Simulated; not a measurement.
Relaxed-ion elastic tensor of SbPt (CsCl type, Pm-3m) in GPa (Voigt order), PBEsol in a plane-wave PAW code; density 13.70 g/cm³, 19.20 Å³ per atom.

```tsv
	1	2	3	4	5	6
1	144	147	147	0.0	0.0	0.0
2	147	144	147	0.0	0.0	0.0
3	147	147	144	0.0	0.0	0.0
4	0.0	0.0	0.0	27.9	0.0	0.0
5	0.0	0.0	0.0	0.0	27.9	0.0
6	0.0	0.0	0.0	0.0	0.0	27.9
```

**Question.** Is the crystal mechanically stable?

**Answer.** No: the smallest eigenvalue of C is -3.2 GPa.

A made-up cell: these elements were put on the sites of a structure type; neither database checked (COD, Materials Project) lists it. COD files the formula under space group No. 194. Whether it is the stable phase at ambient conditions was not checked. The PBEsol relaxation kept the symmetry of its start. At this level the phase is mechanically unstable. The run is not spin-polarised. As this level gives no gap, shear constants depend on the k-mesh and smearing (Fermi–Dirac, 0.1 eV here). Spin–orbit coupling is left out wherever it is not named.

Potentials: the earlier of the program's two PAW sets. The files were generated under PBE; for other functionals the program regenerates the frozen cores, and for LDA and PBEsol the local potential too.
